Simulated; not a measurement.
Bi$_{2}$Pd:
```
CELL_PARAMETERS angstrom
      6.95061     0.00000     0.00000
      0.00000     6.95061     0.00000
      0.00000     0.00000    26.00000
ATOMIC_POSITIONS crystal
  Pd 0.00000 0.00000 0.50000
  Pd 0.50000 0.50000 0.50000
  Bi 0.14535 0.64535 0.50000
  Bi 0.85465 0.35465 0.50000
  Bi 0.64535 0.85465 0.50000
  Bi 0.35465 0.14535 0.50000
```
Free-standing layer in the xy plane with vacuum along z and no interaction between images.

Relaxed with r²SCAN+D4.

### Question
Tabulate the total density of states from r²SCAN+D4 (plane waves, PAW).

### Answer
States/eV per cell of 6 atoms, means over 0.25 eV bins, energy of the bin centre from the Fermi level.

```csv
E (eV),total
-7.85,0.00
-7.60,0.00
-7.35,0.00
-7.10,0.00
-6.85,0.00
-6.60,0.00
-6.35,0.00
-6.10,0.00
-5.85,0.00
-5.60,0.00
-5.35,0.00
-5.10,0.00
-4.85,0.00
-4.60,1.59
-4.35,9.98
-4.10,4.78
-3.85,2.30
-3.60,3.95
-3.35,4.81
-3.10,6.65
-2.85,18.82
-2.60,12.38
-2.35,12.87
-2.10,1.87
-1.85,13.82
-1.60,5.24
-1.35,4.82
-1.10,4.31
-0.85,5.08
-0.60,5.71
-0.35,4.48
-0.10,4.57
0.15,0.81
0.40,2.04
0.65,2.90
0.90,4.22
1.15,6.70
1.40,6.24
1.65,2.14
1.90,0.89
2.15,0.81
2.40,1.15
2.65,1.87
2.90,0.79
3.15,2.01
3.40,1.89
3.65,1.61
3.90,1.61
4.15,2.06
4.40,4.24
4.65,5.89
```

Space group P4/mbm (planar pentagonal (Cairo)-type). The layer was typed in or built on a layer type; whether it exists free-standing was not checked. It is flat by the symmetry kept. The r²SCAN+D4 relaxation kept the symmetry of its start; whether a distortion lowers the energy is not shown. No spin polarisation was allowed. The pairwise dispersion correction was not fitted to metals. Spin–orbit coupling is left out wherever it is not named.

Potentials: the later of the program's two PAW sets.
